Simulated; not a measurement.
A run. Input:

Input:
```yaml
crystal:
  lattice:
    - [-4.8402656078, 4.8402656078, 1.7481859485]
    - [4.8402656078, -4.8402656078, 1.7481859485]
    - [4.8402656078, 4.8402656078, -1.7481859485]
  atoms:
    - { symbol: Ti, position: [0.0, 0.0, 0.0] }
    - { symbol: Ti, position: [0.3063730072, 0.3720983787, 0.6784713859] }
    - { symbol: Ti, position: [0.6936269928, 0.6279016213, 0.3215286141] }
    - { symbol: Ti, position: [0.3720983787, 0.6936269928, 0.0657253715] }
    - { symbol: Ti, position: [0.6279016213, 0.3063730072, 0.9342746285] }
    - { symbol: Se, position: [0.0581741419, 0.2712689761, 0.329443118] }
    - { symbol: Se, position: [0.9418258581, 0.7287310239, 0.670556882] }
    - { symbol: Se, position: [0.2712689761, 0.9418258581, 0.2130948342] }
    - { symbol: Se, position: [0.7287310239, 0.0581741419, 0.7869051658] }
kpoints:
  mp_grid: { grid: [12, 12, 12] }
hamiltonian:
  xc: r2scan
  pseudopotentials: { kind: paw }
scf:
  occupations: { method: gaussian, width: 0.05 }
relax:
  f_tol: 0.01
  max_steps: 60
  cell: { stress_tol: 0.015 }
output: { eigenvalues: true }
```

Output (shortened):

```
basis.fft_grid_basis auto: the FFT boxes are laid along the combinations [[1, 1, 0], [0, 1, 0], [0, 0, 1]] of the cell's own vectors, 3.496, 7.065 and 7.065 Å …
Pseudopotential: Ti, paw, valence charge 12
Pseudopotential: Se, paw, valence charge 16
Functional definition: r2SCAN
Crystal: 9 atoms, lattice volume = 163.827 Å³
Basis set: ecut = 500 eV, 4143 PW (Γ), FFT grids on a1+a2, a2, a3, exchange–correlation on 108×216×216 points (64 copies of the dense FFT grid, shifted against one another)
Bands: 75, of which v1, the nominal top of the filled ones, is band 62 counted from 1 (61 counted from 0)
Symmetry: 8 space group operations
Space group: I4/m (ITA 87), of the structure as read, at distance tolerance 5.5e-5 Å
k-points: 242 of 1728
SCF iter   1: F=—  HF=-34444.862724 eV  |F-HF|=—  |Δ(HF+E_count)|=         —  Δρ=1.37e-2  dr2=4.70e-1  dr2_τ=8.68e-2  ethr=1.77e-3  ⟨swp⟩=5.4  Hψ=65675  notcnv=0  defer=290
preconditioner: auto → LDOS
SCF iter   2: F=—  HF=-34445.047877 eV  |F-HF|=—  |Δ(HF+E_count)|=   1.85e-1  Δρ=7.25e-3  dr2=6.75e-2  dr2_τ=1.38e-2  ethr=3.79e-4  ⟨swp⟩=3.7  Hψ=42447  notcnv=0  defer=1635
SCF iter   3: F=—  HF=-34445.035840 eV  |F-HF|=—  |Δ(HF+E_count)|=   1.20e-2  Δρ=1.47e-3  dr2=5.94e-3  dr2_τ=1.23e-4  ethr=5.44e-5  ⟨swp⟩=2.1  Hψ=32154  notcnv=0  defer=1635
SCF iter   4: F=—  HF=-34445.035331 eV  |F-HF|=—  |Δ(HF+E_count)|=   5.09e-4  Δρ=4.80e-4  dr2=4.02e-4  dr2_τ=2.37e-5  ethr=4.79e-6  ⟨swp⟩=2.0  Hψ=30349  notcnv=0  defer=1635
SCF iter   5: F=—  HF=-34445.035168 eV  |F-HF|=—  |Δ(HF+E_count)|=   1.63e-4  Δρ=1.12e-4  dr2=1.50e-5  dr2_τ=7.53e-7  ethr=3.24e-7  ⟨swp⟩=2.0  Hψ=30362  notcnv=0  defer=1635
SCF iter   6: F=—  HF=-34445.035071 eV  |F-HF|=—  |Δ(HF+E_count)|=   9.70e-5  Δρ=3.34e-5  dr2=3.24e-6  dr2_τ=1.18e-7  ethr=1.21e-8  ⟨swp⟩=2.0  Hψ=23535  notcnv=0  defer=1635
SCF iter   7: F=—  HF=-34445.035072 eV  |F-HF|=—  |Δ(HF+E_count)|=   2.88e-7  Δρ=9.73e-6  dr2=1.70e-7  dr2_τ=5.55e-9  ethr=2.61e-9  ⟨swp⟩=2.0  Hψ=23876  notcnv=0  defer=1635
SCF iter   8: F=-34445.035072 eV  HF=-34445.035072 eV  |F-HF|=1.77e-8  |Δ(HF+E_count)|=   1.96e-7  Δρ=3.64e-6  dr2=2.36e-8  dr2_τ=6.74e-10  ethr=8.06e-11  ⟨swp⟩=10.9  Hψ=70634  notcnv=0
SCF 1 converged in 8 iterations: F = -34445.035072 eV  dr2 = 2.36e-8
relax step   1: F+E_penalty+E_count = -34445.03507174 eV  Δ(F+E_penalty+E_count) = +0.000e0 eV  max|allowed force component| = 5.445e-3 eV/Å  Δτ_max = 0.0000 Å  P = -0.009 GPa  Ω = 163.827 Å³  (8 SCF iters, dr2 threshold 1.00e-7 eV, accepted)
Crystal: 9 atoms, lattice volume = 163.718 Å³
iter 1 solved again at ethr=1.41e-6 eV; its pass at ethr=3.10e-3 eV (dr2=1.74e-3 eV) is discarded
SCF iter   1: F=—  HF=-34445.035110 eV  |F-HF|=—  |Δ(HF+E_count)|=         —  Δρ=5.21e-4  dr2=1.72e-3  dr2_τ=5.00e-4  ethr=1.41e-6  ⟨swp⟩=1.9  Hψ=60384  notcnv=0
preconditioner: auto → LDOS
SCF iter   2: F=—  HF=-34445.035258 eV  |F-HF|=—  |Δ(HF+E_count)|=   1.47e-4  Δρ=2.57e-4  dr2=3.22e-4  dr2_τ=2.07e-5  ethr=1.39e-6  ⟨swp⟩=2.0  Hψ=22536  notcnv=0
SCF iter   3: F=—  HF=-34445.035226 eV  |F-HF|=—  |Δ(HF+E_count)|=   3.23e-5  Δρ=6.91e-5  dr2=2.03e-5  dr2_τ=4.28e-7  ethr=2.60e-7  ⟨swp⟩=2.0  Hψ=23460  notcnv=0
SCF iter   4: F=—  HF=-34445.035206 eV  |F-HF|=—  |Δ(HF+E_count)|=   1.98e-5  Δρ=2.36e-5  dr2=1.92e-6  dr2_τ=3.52e-8  ethr=1.63e-8  ⟨swp⟩=2.0  Hψ=22614  notcnv=0
SCF iter   5: F=—  HF=-34445.035107 eV  |F-HF|=—  |Δ(HF+E_count)|=   9.88e-5  Δρ=4.48e-6  dr2=3.54e-8  dr2_τ=3.20e-9  ethr=1.54e-9  ⟨swp⟩=2.0  Hψ=22175  notcnv=0
SCF iter   6: F=—  HF=-34445.035107 eV  |F-HF|=—  |Δ(HF+E_count)|=   1.56e-8  Δρ=1.67e-6  dr2=4.56e-9  dr2_τ=1.97e-10  ethr=2.86e-11  ⟨swp⟩=2.1  Hψ=32314  notcnv=0
SCF iter   7: F=—  HF=-34445.035107 eV  |F-HF|=—  |Δ(HF+E_count)|=   8.61e-9  Δρ=5.95e-7  dr2=7.16e-10  dr2_τ=2.69e-11  ethr=1.00e-12  ⟨swp⟩=7.5  Hψ=79456  notcnv=0
SCF iter   8: F=-34445.035107 eV  HF=-34445.035107 eV  |F-HF|=4.37e-11  |Δ(HF+E_count)|=  7.64e-10  Δρ=2.92e-7  dr2=1.84e-10  dr2_τ=6.01e-12  ethr=1.00e-12  ⟨swp⟩=4.0  Hψ=54510  notcnv=0
SCF 2 converged in 8 iterations: F = -34445.035107 eV  dr2 = 1.84e-10
relax step   2: F+E_penalty+E_count = -34445.03510692 eV  Δ(F+E_penalty+E_count) = -3.518e-5 eV  max|allowed force component| = 5.727e-3 eV/Å  Δτ_max = 0.0018 Å  P = +0.030 GPa  Ω = 163.718 Å³  energy of the carried Pulay correction = +3.719e-5 eV  (8 SCF …
Crystal: 9 atoms, lattice volume = 163.803 Å³
iter 1 solved again at ethr=3.46e-7 eV; its pass at ethr=3.10e-3 eV (dr2=4.29e-4 eV) is discarded
SCF iter   1: F=—  HF=-34445.035157 eV  |F-HF|=—  |Δ(HF+E_count)|=         —  Δρ=2.51e-4  dr2=4.19e-4  dr2_τ=1.54e-4  ethr=3.46e-7  ⟨swp⟩=1.0  Hψ=60030  notcnv=0
preconditioner: auto → LDOS
SCF iter   2: F=—  HF=-34445.035223 eV  |F-HF|=—  |Δ(HF+E_count)|=   6.54e-5  Δρ=1.37e-4  dr2=8.60e-5  dr2_τ=4.66e-6  ethr=3.38e-7  ⟨swp⟩=2.0  Hψ=22539  notcnv=0
SCF iter   3: F=—  HF=-34445.035210 eV  |F-HF|=—  |Δ(HF+E_count)|=   1.24e-5  Δρ=3.34e-5  dr2=4.37e-6  dr2_τ=1.21e-7  ethr=6.94e-8  ⟨swp⟩=2.0  Hψ=23488  notcnv=0
SCF iter   4: F=—  HF=-34445.035099 eV  |F-HF|=—  |Δ(HF+E_count)|=   1.11e-4  Δρ=1.08e-5  dr2=3.72e-7  dr2_τ=8.32e-9  ethr=3.53e-9  ⟨swp⟩=2.0  Hψ=22569  notcnv=0
SCF iter   5: F=—  HF=-34445.035099 eV  |F-HF|=—  |Δ(HF+E_count)|=   4.03e-8  Δρ=2.25e-6  dr2=8.56e-9  dr2_τ=8.01e-10  ethr=3.00e-10  ⟨swp⟩=2.0  Hψ=22384  notcnv=0
SCF iter   6: F=—  HF=-34445.035099 eV  |F-HF|=—  |Δ(HF+E_count)|=   3.36e-9  Δρ=8.22e-7  dr2=1.05e-9  dr2_τ=4.60e-11  ethr=6.90e-12  ⟨swp⟩=2.1  Hψ=32293  notcnv=0
SCF iter   7: F=—  HF=-34445.035099 eV  |F-HF|=—  |Δ(HF+E_count)|=   1.88e-9  Δρ=2.87e-7  dr2=1.69e-10  dr2_τ=6.97e-12  ethr=1.00e-12  ⟨swp⟩=3.0  Hψ=34595  notcnv=0
SCF iter   8: F=—  HF=-34445.035099 eV  |F-HF|=—  |Δ(HF+E_count)|=  1.82e-10  Δρ=1.34e-7  dr2=3.87e-11  dr2_τ=1.31e-12  ethr=1.00e-12  ⟨swp⟩=2.0  Hψ=22453  notcnv=0
SCF iter   9: F=-34445.035099 eV  HF=-34445.035099 eV  |F-HF|=7.28e-12  |Δ(HF+E_count)|=  2.91e-11  Δρ=2.69e-8  dr2=7.64e-13  dr2_τ=6.66e-14  ethr=1.00e-12  ⟨swp⟩=6.3  Hψ=81339  notcnv=0
SCF 3 converged in 9 iterations: F = -34445.035099 eV  dr2 = 7.64e-13
relax step   3: F+E_penalty+E_count = -34445.03509907 eV  Δ(F+E_penalty+E_count) = -2.733e-5 eV  max|allowed force component| = 8.394e-4 eV/Å  Δτ_max = 0.0009 Å  P = -0.011 GPa  Ω = 163.803 Å³  energy of the carried Pulay correction = +7.833e-6 eV  (9 SCF iters, accepted)
Crystal: 9 atoms, lattice volume = 163.803 Å³
iter 1 solved again at ethr=1.45e-8 eV; its pass at ethr=3.10e-3 eV (dr2=1.80e-5 eV) is discarded
SCF iter   1: F=—  HF=-34445.035193 eV  |F-HF|=—  |Δ(HF+E_count)|=         —  Δρ=6.13e-7  dr2=1.88e-10  dr2_τ=5.37e-10  ethr=1.45e-8  ⟨swp⟩=4.0  Hψ=114266  notcnv=0
preconditioner: auto → LDOS
SCF iter   2: F=—  HF=-34445.035094 eV  |F-HF|=—  |Δ(HF+E_count)|=   9.94e-5  Δρ=3.86e-7  dr2=2.69e-10  dr2_τ=1.08e-11  ethr=1.00e-12  ⟨swp⟩=3.6  Hψ=48392  notcnv=0
SCF iter   3: F=—  HF=-34445.035094 eV  |F-HF|=—  |Δ(HF+E_count)|=  2.91e-11  Δρ=1.64e-7  dr2=2.11e-11  dr2_τ=1.57e-12  ethr=1.00e-12  ⟨swp⟩=1.0  Hψ=18158  notcnv=0
SCF iter   4: F=—  HF=-34445.035094 eV  |F-HF|=—  |Δ(HF+E_count)|=    0.00e0  Δρ=5.82e-8  dr2=9.20e-12  dr2_τ=1.22e-13  ethr=1.00e-12  ⟨swp⟩=7.4  Hψ=75193  notcnv=0
SCF iter   5: F=-34445.035094 eV  HF=-34445.035094 eV  |F-HF|=7.28e-12  |Δ(HF+E_count)|=  1.46e-11  Δρ=1.12e-8  dr2=1.62e-13  dr2_τ=3.07e-14  ethr=1.00e-12  ⟨swp⟩=5.0  Hψ=67915  notcnv=0
SCF 4 converged in 5 iterations: F = -34445.035094 eV  dr2 = 1.62e-13
relax step   4: F+E_penalty+E_count = -34445.03509357 eV  Δ(F+E_penalty+E_count) = +5.499e-6 eV  max|allowed force component| = 8.396e-4 eV/Å  Δτ_max = 0.0000 Å  P = -0.011 GPa  Ω = 163.803 Å³  stress off target by 1.14e-2 GPa  SCF on the basis re-selected at …
basis re-selected at this cell: Δ(F+E_penalty+E_count) = +5.499e-6 eV, ΔP =  0.000 GPa vs the last step
the relaxation is at rest under the 8 symmetry operations that the run kept from its start: a minimum is not shown …
SCF converged after 5 iterations
Stability not checked: this state was not tested for a lower state beside it, because too few of the mixer's solves of this state at the end of the SCF gave a …
Free energy (F): -34445.035094 eV
Harris-Foulkes:  -34445.035094 eV  (|F-HF|=7.28e-12)
Internal energy: -34445.025939 eV  (E = F + TS)
E sigma→0 (E₀):  -34445.030516 eV
Entropy (-TS):   -0.009154 eV (-1.017 meV/atom)
Fermi energy:    13.016865 eV
--- Per-component energies (eV) ---
  E_band       = -2231.329073
  E_kinetic    = 1854.473767
  E_local      = -13725.897556  (includes V_loc(G=0)·N_el)
  E_nonlocal   = -2338.076403
  E_hartree    = 6544.897839
  E_xc         = -865.682415
  E_vxc        = -1098.036266  (∫ρ·V_xc dr)
  E_paw        = -12988.534957  (= ΣΔE_a)
  E_vpaw       = -80.202619  (= ΣTr[D̂ρ^β])
  E_aug_tail   = -0.000389  (compensation charges beyond the density's cutoff)
  E_vtau       = 66.614725  (kinetic-family band-sum trace: ∫τ·v_τ [+ j·A + Jᵃ·Aᵃ] dr)
  E_ewald      = -12917.879458
  E_core_change = -8.326367  (= ΣΔE_core)
  E_smearing   = -0.009154  (= −TS)
  E_closure    = 0.000000  (closes the sum)
  Σ components = -34445.035094   (vs F -34445.035094, Δ=0.00e0)
  [band-id]    e_kinetic+e_local+e_nonlocal+2·e_hartree+e_vxc+e_vpaw+e_augmentation_tail+e_vtau = -2231.329063   (vs E_band -2231.329073, Δ=1.05e-5)
--- Forces (eV/Å), atoms counted from 1 ---
  atom   1  Ti     0.00000000     0.00000000     0.00000000
  atom   2  Ti     0.00002350     0.00033033     0.00000000
  atom   3  Ti    -0.00002350    -0.00033033     0.00000000
  atom   4  Ti    -0.00033033     0.00002350     0.00000000
  atom   5  Ti     0.00033033    -0.00002350     0.00000000
  atom   6  Se    -0.00062309     0.00083960     0.00000000
  atom   7  Se     0.00062309    -0.00083960     0.00000000
  atom   8  Se    -0.00083960    -0.00062309     0.00000000
  atom   9  Se     0.00083960     0.00062309     0.00000000
  max |Σ_I F_I| component: 5.42e-19 eV/Å
--- Stress (GPa, compression-positive) ---
       -0.011369       0.000000       0.000000
        0.000000      -0.011369       0.000000
        0.000000       0.000000      -0.010291
  P = ⅓ Tr σ = -0.0110 GPa (-0.110 kbar)
--- Band table (eV; the first three rows and the last of 242) ---
  k-point 0: bands = ["-46.3949", "-46.3744", "-46.3643", "-46.3643", "-45.7501", "-36.3871", "-36.3864", "-36.3864", "-36.3863", "-36.3821", "-36.3820", "-36.3819", "-36.3819", "-36.3818", "-36.3818", "-36.3818", "-36.3816", "-36.3776", "-36.3774", …
  k-point 1: bands = ["-46.3947", "-46.3749", "-46.3643", "-46.3641", "-45.7501", "-36.3871", "-36.3864", "-36.3864", "-36.3862", "-36.3821", "-36.3820", "-36.3819", "-36.3819", "-36.3819", "-36.3818", "-36.3818", "-36.3816", "-36.3776", "-36.3774", …
  k-point 2: bands = ["-46.3939", "-46.3761", "-46.3643", "-46.3636", "-45.7501", "-36.3871", "-36.3865", "-36.3864", "-36.3862", "-36.3821", "-36.3820", "-36.3819", "-36.3819", "-36.3819", "-36.3818", "-36.3818", "-36.3816", "-36.3776", "-36.3775", …
  k-point 241: bands = ["-46.3823", "-46.3823", "-46.3768", "-46.3565", "-45.7500", "-36.3868", "-36.3868", "-36.3865", "-36.3861", "-36.3822", "-36.3820", "-36.3820", "-36.3819", "-36.3818", "-36.3818", "-36.3816", "-36.3816", "-36.3775", "-36.3773", …
--- Relaxed structure (3 steps of the walk, 2 accepted, 1 SCFs on fresh bases) ---
  F+E_penalty+E_count = -34445.03509357 eV   max|allowed force component| = 8.396e-4 eV/Å   (the final SCF, on the basis selected at the relaxed cell)
  cell:  # Å, volume = 163.8032 Å³
    - [-4.839492067479005, 4.839492067479005, 1.7484888044969464]
    - [4.839492067479005, -4.839492067479005, 1.7484888044969464]
    - [4.839492067479005, 4.839492067479005, -1.7484888044969464]
  atoms:
    - { symbol: Ti, position: [0.0, 0.0, 0.0] }
    - { symbol: Ti, position: [0.3064425692860038, 0.3721151734696083, 0.678557742755612] }
    - { symbol: Ti, position: [0.6935574307139961, 0.6278848265303918, 0.32144225724438796] }
    - { symbol: Ti, position: [0.37211517346960826, 0.6935574307139962, 0.06567260418360446] }
    - { symbol: Ti, position: [0.627884826530392, 0.3064425692860038, 0.9343273958163956] }
    - { symbol: Se, position: [0.05813941882489742, 0.2713528674442315, 0.3294922862691289] }
    - { symbol: Se, position: [0.9418605811751026, 0.7286471325557684, 0.670507713730871] }
    - { symbol: Se, position: [0.27135286744423154, 0.9418605811751026, 0.2132134486193341] }
    - { symbol: Se, position: [0.7286471325557685, 0.05813941882489747, 0.786786551380666] }
```

Cost: roughly 19 core-minutes on shared cores.

The workflow started from a Materials Project entry (that database holds measured and hypothetical structures alike); the Crystallography Open Database copy checked does not list it. Its standing as an ambient phase is unchecked. The r²SCAN relaxation kept the symmetry of its start; whether a distortion lowers the energy is not shown. No spin polarisation was allowed. Spin–orbit coupling is left out wherever it is not named.

Potentials: the later of the program's two PAW sets.

The program is a plane-wave DFT code.
